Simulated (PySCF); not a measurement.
**What different calculations give for the cation H6NSi2⁺ (charge +1, singlet; connectivity [SiH2]N[SiH3], written without the charge)**

**Molecular properties.** Highest occupied level: -14.98 eV (M06-2X/def2-TZVPD, PySCF) [1]. Highest occupied level: -12.60 eV (PBE/def2-TZVPD, PySCF) [2]. Highest occupied level: -16.18 eV (ωB97X/def2-TZVPD, PySCF) [2]. Orbital gap: 8.09 eV (M06-2X/def2-TZVPD, PySCF) [1]. Orbital gap: 3.89 eV (PBE/def2-TZVPD, PySCF) [2]. Orbital gap: 10.55 eV (ωB97X/def2-TZVPD, PySCF) [2].

[1] gas phase, geometry PBE0-D3(BJ)/def2-SVP. [2] gas phase, geometry TPSSh-D3(BJ)/def2-SVP.

Levels differ between rows, so values are not all on one footing.
